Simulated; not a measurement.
NaCl (rock salt, space group No. 225) at seven volumes, PBE (plane waves, PAW), scaled uniformly. One row is withheld.

| V (Å³/atom) | P (GPa) | gap on the k-mesh (eV) |
|---|---|---|
| 21.022 | 2.77 | 5.37 |
| 21.715 | ? | ? |
| 22.408 | 0.77 | 5.11 |
| 23.101 | 0.00 | 5.00 |
| 23.794 | -0.65 | 4.89 |
| 24.487 | -1.20 | 4.79 |
| 25.180 | -1.67 | 4.69 |

**Question.** Fit the shown pressures and predict the withheld one.

**Answer.** P = (3/2)B₀(x^(7/2) − x^(5/2))[1 + (3/4)(B′ − 4)(x − 1)] with x = (V₀/V)^(2/3). Least squares on the six rows gives V₀ = 23.101 Å³/atom, B₀ = 23.6 GPa, B′ = 4.61. At V = 21.715, x = 1.0421 and P = 1.68 GPa. The run itself gave 1.69 GPa.

**Question.** Do the same for the gap.

**Answer.** A parabola in y = ln(V/V₀) gives E_g = 5.00 + (-3.7)y + (2)y² eV; at y = -0.0619 that is 5.24 eV. The run gave 5.24 eV.

Space group Fm-3m (rock salt). The PBE relaxation kept the symmetry of its start.

Potentials: the earlier of the program's two PAW sets.
